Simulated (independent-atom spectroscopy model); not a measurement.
X-ray reflectivity of Si₃N₄ / W / GaAs

Calculated: specular X-ray reflectivity by Parratt recursion with Névot-Croce roughness and Henke factors; no beam divergence or background; θ is the grazing angle of incidence, not 2θ. Photon energy 8047.8 eV; layers from the top.

```csv
layer,density (g/cm³),thickness (nm),roughness of its top (nm)
Si₃N₄,2.79,12.8,0.35
W,18.98,1.62,0.54
GaAs,5.32,substrate,0.39
```

(θ (°), log₁₀ R): (0.100, -0.01), (0.150, -0.01), (0.200, -0.02), (0.250, -0.03), (0.300, -0.12), (0.350, -0.82), (0.400, -0.87), (0.450, -0.83), (0.500, -0.94), (0.550, -1.18), (0.600, -1.48), (0.650, -1.60), (0.700, -1.54), (0.750, -1.52), (0.800, -1.60), (0.850, -1.78), (0.900, -2.00), (0.950, -2.12), (1.000, -2.10), (1.050, -2.08), (1.100, -2.13), (1.150, -2.27), (1.200, -2.47), (1.250, -2.63), (1.300, -2.66), (1.350, -2.62), (1.400, -2.65), (1.450, -2.77), (1.500, -2.97), (1.550, -3.18), (1.600, -3.26), (1.650, -3.22), (1.700, -3.22), (1.750, -3.31), (1.800, -3.51), (1.850, -3.78), (1.900, -3.95), (1.950, -3.91), (2.000, -3.86), (2.050, -3.93)

The reflectivity stays below one half from 0.35° on. Away from its ends the grid shows 6 minima deeper than 0.02 in log₁₀ R, and log₁₀ R is -3.9 at 2.05°.
